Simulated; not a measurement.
Starting cell, CdI2 (CdI2 type):

```
CdI2
1.0
    4.24651     0.00000     0.00000
   -2.12326     3.67759     0.00000
    0.00000     0.00000     6.89622
Cd I
1 2
Cartesian
  0.00000   0.00000   0.00000
  0.00000   2.45172   1.71979
  2.12326   1.22586   5.17643
```

In each cell atom 2 (I, nearest neighbour Cd at 2.995 Å; its periodic images, 4.2 Å or more away, move with it) moves by s·(0.577, 0.577, 0.577) (along Cartesian [111]), the rest being held.

Computed with r2SCAN+rVV10 (plane waves to 500 eV, PAW, scalar-relativistic). k mesh 7×7×4 (Γ-centred), Fermi-Dirac smearing 0.05 eV. Energies are smeared free energies. CdI2 was relaxed with its symmetry unable to fall. Spin-orbit coupling is left out, though I is heavy. The zero of ΔE is the undisplaced structure.

The scan covers s from -0.300 to 0.300 Å in 11 points.

Is this a single well or a double well?

A single well with its minimum at or next to zero displacement.

Is the energy the same for displacements of ±0.300 Å, and if not, which side lies higher?

Not even: the negative side lies higher at ±0.300 Å. With its periodic images moving along, the atom's site symmetry in this cell is 3m..

What is the energy change at s = 0.300 Å?

81.9 meV/cell.

What is the force constant k = d²E/ds² of this move at s = 0?

2.28 eV/Å².

(For displaced atoms, the force is minus the slope of the energy, and its curvature is a force constant, which sets phonon frequencies.)
